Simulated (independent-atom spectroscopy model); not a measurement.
# X-ray reflectivity of WO₃ / V / TiSi₂ / InP

Simulated: specular X-ray reflectivity by Parratt recursion with Névot-Croce roughness and Henke factors; no beam divergence or background; θ is the grazing angle of incidence, not 2θ. Photon energy 6930.3 eV; layers from the top.

```csv
layer,density (g/cm³),thickness (nm),roughness of its top (nm)
WO₃,6.95,12.7,0.96
V,5.5,14.6,0.31
TiSi₂,3.89,12.5,0.99
InP,4.81,substrate,0.89
```

| θ (°) | log₁₀ R |
| --- | --- |
| 0.08 | -0.01 |
| 0.11 | -0.02 |
| 0.14 | -0.03 |
| 0.17 | -0.03 |
| 0.2 | -0.04 |
| 0.23 | -0.05 |
| 0.26 | -0.06 |
| 0.29 | -0.08 |
| 0.32 | -0.10 |
| 0.35 | -0.14 |
| 0.38 | -0.23 |
| 0.41 | -0.47 |
| 0.44 | -0.74 |
| 0.47 | -0.93 |
| 0.5 | -1.27 |
| 0.53 | -1.65 |
| 0.56 | -1.88 |
| 0.59 | -1.85 |
| 0.62 | -1.81 |
| 0.65 | -1.96 |
| 0.68 | -2.21 |
| 0.71 | -2.24 |
| 0.74 | -2.19 |
| 0.77 | -2.30 |
| 0.8 | -2.59 |
| 0.83 | -2.92 |
| 0.86 | -3.09 |
| 0.89 | -3.13 |
| 0.92 | -3.10 |
| 0.95 | -3.07 |
| 0.98 | -3.14 |
| 1.01 | -3.31 |
| 1.04 | -3.36 |
| 1.07 | -3.25 |
| 1.1 | -3.24 |
| 1.13 | -3.41 |
| 1.16 | -3.75 |
| 1.19 | -4.11 |
| 1.22 | -4.23 |
| 1.25 | -4.30 |
| 1.28 | -4.35 |
| 1.31 | -4.31 |
| 1.34 | -4.31 |
| 1.37 | -4.37 |
| 1.4 | -4.34 |
| 1.43 | -4.22 |
| 1.46 | -4.18 |
| 1.49 | -4.31 |
| 1.52 | -4.59 |
| 1.55 | -4.98 |

The reflectivity stays below one half from 0.41° on. Away from its ends the grid shows 6 minima deeper than 0.02 in log₁₀ R, and log₁₀ R is -5.0 at 1.55°.
